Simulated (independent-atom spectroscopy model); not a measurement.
Model calculation of the refractive index n = 1 − δ + i β from Henke atomic scattering factors, independent atoms; the tables cover 30 eV to 30 keV.

The intended calculation: LaCoSi₃, density 5.604 g/cm³, photon energy 1486.7 eV.

Question: This was typed. What does the program do?

```yaml
formula: LaCoSi3
density: -5.604   # g/cm3
photon_energy: 1486.7   # eV
```

Answer: It refuses the input: density must be positive. The density has a minus sign. The sound input gives δ = 3.998e-04 and β = 1.250e-04.
